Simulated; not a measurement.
A decomposition energy, worked out: SiSnTe3

Computed with DFT PBE, scalar-relativistic, plane waves, PAW. Settings: cutoff 420 eV, Γ-centred meshes spaced at most about 0.3 Å⁻¹, and about 0.25 Å⁻¹ or finer for metals (2π included), Gaussian smearing. No spin polarisation.

The zero of energy is the elements' standard structures at the same level; no fitted shifts are applied. The references include grey tin.

These are static total energies at zero pressure. Spin–orbit coupling, which can matter for Te, is left out. The reference form of Te is held partly by dispersion forces, which this level lacks.

A trial structure of SiSnTe3 (reached from: KCoF3 type (Pm-3m); relaxed: space group Pm-3m (No. 221), a = 5.319 Å) has a formation energy of 0.284 eV/atom. At its composition the lowest mixture among the elements and 7 reference phases computed alike (others may be missing) consists of these:

```tsv
phase	source	ΔE_f (eV/atom)
Si (solid)	element	-0.001
Te (solid)	element	0.000
SnTe (Fm-3m)	Materials Project	-0.288
```

The lowest database cell of Si (-0.001) lies slightly below the reference, hence the non-zero entry.

Q: Write the balanced decomposition and find its energy per atom, per formula unit and per mole of formula units.

A: Balancing Si, Sn and Te gives SiSnTe3 → Si + 2 Te + SnTe. The left side holds 5 atoms, and the products take 1/5 (Si), 2/5 (Te) and 2/5 (SnTe) of them. The mixture therefore lies at 1/5 × (-0.001) + 2/5 × (0.000) + 2/5 × (-0.288) = -0.115 eV/atom. The reaction energy is -0.115 − (0.284) = -0.399 eV/atom. Times 5 atoms that is -1.995 eV per SiSnTe3, and times 96.485 it is -192 kJ per mole of SiSnTe3. Decomposition is downhill, so the trial structure is unstable against this mixture.
